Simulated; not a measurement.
CoB2W2:
```
CELL_PARAMETERS angstrom
     -1.58344     2.26998     3.53287
      1.58344    -2.26998     3.53287
      1.58344     2.26998    -3.53287
ATOMIC_POSITIONS crystal
  Co 0.00000 0.00000 0.00000
  W  0.29882 0.79882 0.50000
  W  0.70118 0.20118 0.50000
  B  0.29309 0.50000 0.79309
  B  0.70691 0.50000 0.20691
```

This is the r²SCAN-relaxed structure.

Problem. All from r²SCAN in a plane-wave PAW code, unless another level is named. Estimate the electronic character.

Solution. metallic (no gap).

Problem. And the formation energy from the elements (no fitted shifts)?

Solution. -0.43 eV/atom.

Problem. Predict the density of states at the Fermi level.

Solution. 0.48 states/eV per atom (mean over ±0.08 eV).

Space group Immm. The workflow started from an entry of the Crystallography Open Database (COD). Its standing as an ambient phase is unchecked. The r²SCAN relaxation kept the symmetry of its start; whether a distortion lowers the energy is not shown. The workflow began spin-polarised and lost its moments. The references are the lowest solids computed at this level, not always the standard phases. Scalar-relativistic: spin–orbit coupling is off unless named, which matters more the heavier the elements.

Potentials: the later of the program's two PAW sets.
